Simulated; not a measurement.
**Question.** Each is relaxed and computed with PBE in a plane-wave PAW code. Which is the only metal?
A) BP, zinc blende
B) NbP, P-6m2 (Nb on 1a, P on 1f)
C) GaP, zinc blende
D) KCdCO3F, P-6m2 (Pearson symbol hP7)

**Answer.** B, NbP, P-6m2 (Nb on 1a, P on 1f). NbP: metal; GaP: gap 1.58 eV (direct in this PBE run, whereas real GaP has an indirect gap); KCdCO3F: gap 1.78 eV; BP: gap 1.25 eV (indirect). Constructed cells (a structure type filled with these elements, in neither database checked): NbP, P-6m2 (Nb on 1a, P on 1f). Standing as an ambient phase not checked: KCdCO3F, P-6m2 (Pearson symbol hP7). Unstable at this level: KCdCO3F, P-6m2 (Pearson symbol hP7). All cells were relaxed under the symmetry of their starts (and spin orders); stability against distortions was not tested throughout. Rows with no word on spin ran without spin polarisation. Spin–orbit coupling is left out wherever it is not named.

Potentials: the later of the program's two PAW sets.
